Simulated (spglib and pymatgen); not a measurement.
Film: NbRu, P4/mmm (No. 123), a = b = 3.0535 Å, c = 3.4250 Å, α = β = γ = 90.00°.

Substrate: ZnO, P6₃mc (No. 186), a = b = 3.2373 Å, c = 5.2221 Å, α = β = 90.00°, γ = 120.00°; face (100).

**Question.** How well do low-index faces of NbRu match ZnO (100)? Give a small common cell within about 3 % in length and 1 % in angle.

**Answer.** Several could match; the one computed here: lattice matching after Zur and McGill, cells up to 250 Å², about 3 % in length and 1 % in angle, strain as put on the film; geometry alone, chemistry at the interface ignored.

```json
[
 {"film face": "(001)", "film meshes": "16", "substrate meshes": "9", "area (Å²)": "152.2", "side 1 (Å)": "6.14", "side 2 (Å)": "24.95", "angle (°)": "82.9", "strain 1 (%)": "+0.6", "strain 2 (%)": "+1.4"},
 {"film face": "(100)", "film meshes": "13", "substrate meshes": "8", "area (Å²)": "135.2", "side 1 (Å)": "10.44", "side 2 (Å)": "12.95", "angle (°)": "90.0", "strain 1 (%)": "-2.6", "strain 2 (%)": "+2.1"},
 {"film face": "(110)", "film meshes": "8", "substrate meshes": "7", "area (Å²)": "118.3", "side 1 (Å)": "8.32", "side 2 (Å)": "14.26", "angle (°)": "86.0", "strain 1 (%)": "+2.7", "strain 2 (%)": "-2.7"},
 {"film face": "(101)", "film meshes": "12", "substrate meshes": "10", "area (Å²)": "169.1", "side 1 (Å)": "10.93", "side 2 (Å)": "16.19", "angle (°)": "72.8", "strain 1 (%)": "-0.8", "strain 2 (%)": "+1.5"}
]
```

ZnO: The structure is the DFT-relaxed one (GGA, GGA+U or r2SCAN) of Materials Project entry mp-2133.

Coordinates from mp-432 of the Materials Project (computed, not measured). By spglib and pymatgen, symprec 0.01 Å.
